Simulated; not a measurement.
Data:

Ta3N5:
```xyz
16
Lattice="1.9508 -5.1507 0.0000 1.9508 5.1507 0.0000 0.0000 0.0000 10.3365" Properties=species:S:1:pos:R:3 pbc="T T T"
Ta     1.9508     3.1146     2.5841
Ta     1.9508    -3.1146     7.7524
Ta     1.9508    -3.7757     4.5534
Ta     1.9508     3.7757     5.7832
Ta     1.9508     3.7757     9.7216
Ta     1.9508    -3.7757     0.6149
N      1.9508     4.6673     3.9357
N      1.9508    -4.6673     6.4008
N      1.9508    -4.6673     9.1040
N      1.9508     4.6673     1.2325
N      1.9508    -1.9717     5.9323
N      1.9508     1.9717     4.4043
N      1.9508     1.9717     0.7640
N      1.9508    -1.9717     9.5725
N      1.9508     2.7112     7.7524
N      1.9508    -2.7112     2.5841
```

This is the PBE-relaxed structure.

Q: All from PBE in a plane-wave PAW code, unless another level is named. Estimate the band gap.

A: 1.25 eV (indirect).

Q: And the smallest direct gap on the standard path?

A: 1.50 eV.

Q: And the formation energy from the elements (no fitted shifts)?

A: -1.03 eV/atom.

Space group Cmcm. The first step of the workflow began from a Materials Project structure, measured or hypothetical; the Crystallography Open Database files this formula in space group No. 63, but the cells were not matched. Its standing as an ambient phase is unchecked. The cell was relaxed with PBE under the symmetry of its start; whether a distortion lowers the energy is not shown. No spin polarisation was allowed. The references are the lowest solids computed at this level, not always the standard phases (solids in place of the gases). Scalar-relativistic: spin–orbit coupling is off unless named, which matters more the heavier the elements.

Potentials: the earlier of the program's two PAW sets.
